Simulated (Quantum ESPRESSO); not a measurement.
**K(BH)3: field gradients at the nuclei**

```yaml
crystal:
  lattice:
    - [0.00000, 4.44993, 4.44993]
    - [4.44993, 0.00000, 4.44993]
    - [4.44993, 4.44993, 0.00000]
  atoms:
    - { symbol: K, position: [0.25000, 0.25000, 0.25000] }
    - { symbol: K, position: [0.75000, 0.75000, 0.75000] }
    - { symbol: B, position: [0.86256, 0.13744, 0.86256] }
    - { symbol: B, position: [0.13744, 0.86256, 0.13744] }
    - { symbol: B, position: [0.86256, 0.13744, 0.13744] }
    - { symbol: B, position: [0.13744, 0.86256, 0.86256] }
    - { symbol: B, position: [0.86256, 0.86256, 0.13744] }
    - { symbol: B, position: [0.13744, 0.13744, 0.86256] }
    - { symbol: H, position: [0.72686, 0.72686, 0.27314] }
    - { symbol: H, position: [0.27314, 0.27314, 0.72686] }
    - { symbol: H, position: [0.27314, 0.72686, 0.72686] }
    - { symbol: H, position: [0.72686, 0.27314, 0.27314] }
    - { symbol: H, position: [0.72686, 0.27314, 0.72686] }
    - { symbol: H, position: [0.27314, 0.72686, 0.27314] }
```
The cell comes from the Materials Project (a computed structure). It is K(BH)3 in Fm-3m; whether this form has been observed was not checked. Stability against distortions was not tested.

Computed: field gradients by the PAW reconstruction of the field gradient on a scalar-relativistic PBE ground state (a modified build of Quantum ESPRESSO, JTH datasets), 30 Ha, k-mesh 5×5×5 through Γ.

| site | site symmetry | Vzz (a.u.) | η_Q | ∣C_Q∣ (MHz) |
|---|---|---|---|---|
| K (atoms 1, 2) | -43m | 0 | – | 0 (³⁹K) |
| B (atoms 3, 4, 5, 6, 7, 8) | 4mm | -0.087 | 0.00 | 0.83 (¹¹B) |
| H (atoms 9, 10, 11, 12, 13, 14) | 4mm | 0.192 | 0.00 | 0.13 (²H) |

Quadrupole moments taken as inputs (sizes, barn, from the tables of PySCF and pymatgen): ³⁹K 0.0585, ¹¹B 0.0406, ²H 0.00286.

Principal values are ordered |Vxx| ≤ |Vyy| ≤ |Vzz|, η = (Vxx − Vyy)/Vzz, and C_Q = eQVzz/h is given by its size. Cores are frozen. Against all-electron runs on small test molecules, this scheme's |Vzz| missed by +19 % on B, −3 to +1 % on H. The structure is static (0 K, no zero-point motion).
